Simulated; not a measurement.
Monolayer C (γ-graphyne-type, P6/mmm in the vacuum cell, 12 atoms) under equal strain ε along x and y, atoms relaxed, plane-wave PAW r²SCAN+D4. Strained cells keep size and symmetry, so buckling is not allowed; words on stability below refer to the unstrained layer.

```json
[
 {"ε (%)": "-4", "tension xx (N/m)": "-14.54", "gap on the k-mesh (eV)": "0.43"},
 {"ε (%)": "-2", "tension xx (N/m)": "-6.58", "gap on the k-mesh (eV)": "0.50"},
 {"ε (%)": "0", "tension xx (N/m)": "0.00", "gap on the k-mesh (eV)": "0.57"},
 {"ε (%)": "2", "tension xx (N/m)": "5.39", "gap on the k-mesh (eV)": "0.64"},
 {"ε (%)": "4", "tension xx (N/m)": "?", "gap on the k-mesh (eV)": "?"}
]
```

Q: Fit the shown tensions and predict the withheld one.

A: A parabola gives σ = 0.03 + 299.7ε + (-1606)ε² N/m, whose slope estimates C11 + C12. At ε = 0.04 that is 9.45 N/m. The run itself gave 9.77 N/m.

Q: Do the same for the gap, with a straight line.

A: E_g = 0.57 + (3.50)ε eV gives 0.71 eV. The run gave 0.73 eV.

The layer was typed in or built on a layer type; whether it exists free-standing was not checked. It is flat by the symmetry kept. Symmetry was held in the r²SCAN+D4 relaxation; whether a distortion lowers the energy is not shown.

Potentials: the later of the program's two PAW sets.
